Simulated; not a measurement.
GaS:
```cif
data_Ga4S4
_chemical_formula_sum 'Ga4 S4'
_space_group_name_H-M_alt 'P63/mmc'
_space_group_IT_number 194
_space_group_name_Hall '-P 6c 2c'
_cell_length_a 3.57998
_cell_length_b 3.57998
_cell_length_c 15.59083
_cell_angle_alpha 90.000
_cell_angle_beta 90.000
_cell_angle_gamma 120.000
loop_
_atom_site_label
_atom_site_type_symbol
_atom_site_symmetry_multiplicity
_atom_site_Wyckoff_symbol
_atom_site_fract_x
_atom_site_fract_y
_atom_site_fract_z
_atom_site_occupancy
Ga1 Ga 4 f 0.33333 0.66667 0.17187 1
S1 S 4 f 0.66667 0.33333 0.10340 1
```

Relaxed with r²SCAN+D4. 

Task: HSE06 on this cell (PAW) gives a gap of 2.34 eV. What does r²SCAN+D4 give?

Result: 1.92 eV.

Cost on shared cores: the r²SCAN+D4 run (SCF on a 9×9×2 mesh, then bands and DOS) very roughly 2.2 core-minutes, the HSE06 run (SCF on 5×5×1, then a few points) roughly 3 core-minutes; the tasks are unlike.

Space group P6_3/mmc. The cell was relaxed with r²SCAN+D4 under the symmetry of its start; phonons on a q-mesh show no instability. Scalar-relativistic: spin–orbit coupling is off unless named, which matters more the heavier the elements.

Potentials: the later of the program's two PAW sets.

The program is a plane-wave DFT code.
